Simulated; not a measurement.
## Two-dimensional Y$_{2}$F$_{2}$N, first-principles data

Y2F2N:
```xyz
5
Lattice="3.4634 0.0000 0.0000 -1.7317 2.9994 0.0000 0.0000 0.0000 37.0000" Properties=species:S:1:pos:R:3 pbc="T T F"
F      0.0000     1.9996    15.9186
Y      1.7317     0.9998    17.1693
N      0.0000     0.0000    18.5000
Y      0.0000     1.9996    19.8307
F      1.7317     0.9998    21.0814
```
The layer is periodic in x and y and isolated along z.

Method: DFT-PBE with PAW potentials. Lattice and atoms are relaxed at this level; other levels are named.

Structure:

```json
{
  "In-plane lattice": "a = 3.463 Å",
  "distance_between_the_outermost_nuclei": "5.16 Å"
}
```

Electronic structure:

```json
{
 "electronic_character": "metallic",
 "work_function": "3.10 eV",
 "Gap with spin–orbit coupling": "none"
}
```

Phonons:

```json
{
 "highest_zone_centre_frequency": "449 cm⁻¹",
 "Dynamical stability at Γ": "no clearly imaginary mode"
}
```

Space group P-3m1 (M2XT2 MXene (fcc sites)-type). The layer was typed in or built on a layer type; whether it exists free-standing was not checked. The PBE relaxation kept the symmetry of its start. The workflow began spin-polarised and lost its moments. As this level gives no gap, phonon frequencies hold no LO–TO term and depend on the k-mesh and smearing (Fermi–Dirac, 0.1 eV here). Scalar-relativistic: spin–orbit coupling is off unless named, which matters more the heavier the elements.

Potentials: the later of the program's two PAW sets.
